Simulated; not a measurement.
Starting cell, Mg2Si (antifluorite type, space group Fm-3m):

```yaml
crystal:
  lattice:
    - [0.00000, 3.18221, 3.18221]
    - [3.18221, 0.00000, 3.18221]
    - [3.18221, 3.18221, 0.00000]
  atoms:
    - { symbol: Si, position: [0.00000, 0.00000, 0.00000] }
    - { symbol: Mg, position: [0.25000, 0.25000, 0.25000] }
    - { symbol: Mg, position: [0.75000, 0.75000, 0.75000] }
```

In each cell atom 1 (Si, nearest neighbour Mg at 2.756 Å; its periodic images, 4.5 Å or more away, move with it) moves by s·(-0.577, -0.577, -0.577) (towards the nearest neighbour), the rest being held.

Method: PBE (plane waves to 420 eV, PAW, scalar-relativistic). k mesh 7×7×7 (Γ-centred), Fermi-Dirac smearing 0.05 eV. F∥ is the force on the atom along that direction. Mg2Si was relaxed with its symmetry unable to fall. The PAW data are the program's earlier set.

```json
[
 {"s (Å)": "-0.280", "F∥ (eV/Å)": "1.563"},
 {"s (Å)": "-0.224", "F∥ (eV/Å)": "1.190"},
 {"s (Å)": "-0.168", "F∥ (eV/Å)": "0.859"},
 {"s (Å)": "-0.112", "F∥ (eV/Å)": "0.556"},
 {"s (Å)": "-0.056", "F∥ (eV/Å)": "0.273"},
 {"s (Å)": "0.000", "F∥ (eV/Å)": "0.000"},
 {"s (Å)": "0.056", "F∥ (eV/Å)": "-0.273"},
 {"s (Å)": "0.112", "F∥ (eV/Å)": "-0.556"},
 {"s (Å)": "0.168", "F∥ (eV/Å)": "-0.859"},
 {"s (Å)": "0.224", "F∥ (eV/Å)": "-1.190"},
 {"s (Å)": "0.280", "F∥ (eV/Å)": "-1.563"}
]
```

Problem. What is the force constant k = d²E/ds² of this move at s = 0?

Solution. 4.85 eV/Å². The forces along the line at the two nearest points give (0.273 − (-0.273)) / (2·0.056) = 4.88 eV/Å²; the next pair corrects for the finite step.

(For displaced atoms, the force is minus the slope of the energy, and its curvature is a force constant, which sets phonon frequencies.)
